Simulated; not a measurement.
Yb:
```xyz
1
Lattice="0.0000 2.6108 2.6108 2.6108 0.0000 2.6108 2.6108 2.6108 0.0000" Properties=species:S:1:pos:R:3 pbc="T T T"
Yb     0.0000     0.0000     0.0000
```

Relaxed with PBE. Special points in fractions of this cell's reciprocal vectors: Γ (0.000, 0.000, 0.000); X (0.500, 0.000, 0.500); U (0.625, 0.250, 0.625); K (0.375, 0.375, 0.750); L (0.500, 0.500, 0.500); W (0.500, 0.250, 0.750).

List the band energies nearest the Fermi level at these points for DFT-PBE with PAW potentials.

In eV from the Fermi level; about four levels below and three above (degenerate sets whole), none deeper than 8.9 eV; points with the same levels are listed once.

```csv
k,below,above
Γ,-0.41 -0.41 -0.41 -0.31 -0.31 -0.31,2.86 2.86 2.86
X,-0.41 -0.41 -0.41 -0.41 -0.35 -0.34 -0.34,0.07 1.74 6.62
U,-0.39 -0.34 -0.33 -0.17,0.10 1.24 4.55
L,-0.42 -0.42 -0.32 -0.32 -0.30,0.37 2.64 2.64
W,-0.38 -0.38 -0.35 -0.02,0.79 0.79 2.86
```

Space group Fm-3m (fcc (Cu type)). The PBE relaxation kept the symmetry of its start. The workflow began spin-polarised and lost its moments. The 4f shell is in the valence. No Hubbard U is applied. Scalar-relativistic: spin–orbit coupling is off unless named, which matters more the heavier the elements.

Potentials: the earlier of the program's two PAW sets.
